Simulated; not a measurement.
WO:
```cif
data_O3W3
_chemical_formula_sum 'W3 O3'
_space_group_name_H-M_alt 'P 1'
_space_group_IT_number 1
_cell_length_a 4.10030
_cell_length_b 4.10030
_cell_length_c 4.10030
_cell_angle_alpha 90.000
_cell_angle_beta 90.000
_cell_angle_gamma 90.000
loop_
_space_group_symop_operation_xyz
  'x, y, z'
loop_
_atom_site_label
_atom_site_type_symbol
_atom_site_fract_x
_atom_site_fract_y
_atom_site_fract_z
_atom_site_occupancy
W1 W 0.00000 0.50000 0.50000 1
W2 W 0.50000 0.00000 0.50000 1
W3 W 0.50000 0.50000 0.00000 1
O1 O 0.50000 0.00000 0.00000 1
O2 O 0.00000 0.50000 0.00000 1
O3 O 0.00000 0.00000 0.50000 1
```

Relaxed with PBEsol.

Problem. Decompose the optical modes at the zone centre into irreducible representations, and say which are infrared and Raman allowed.

Solution. Point group m-3m: Γ_opt = 3T1u + 2T2u. Infrared: T1u. Raman: none.

Problem. Assign frequencies (DFPT, the unnamed program at the PBEsol level (PAW)).

Solution. T1u 39, T2u 81, T1u 284, T2u 476, T1u 478 cm⁻¹.

Space group Pm-3m. The start of the workflow was typed in or built on a structure type; neither database checked (COD, Materials Project) lists it. Its standing as an ambient phase is unchecked. Symmetry was held in the PBEsol relaxation; its stability against distortions is not shown here. The workflow began spin-polarised and lost its moments. No Hubbard U is applied. As this level gives no gap, phonon frequencies hold no LO–TO term and depend on the k-mesh and smearing (Fermi–Dirac, 0.1 eV here). Spin–orbit coupling is left out wherever it is not named.

Potentials: the earlier of the program's two PAW sets. The files were generated under PBE; for other functionals the program regenerates the frozen cores, and for LDA and PBEsol the local potential too.
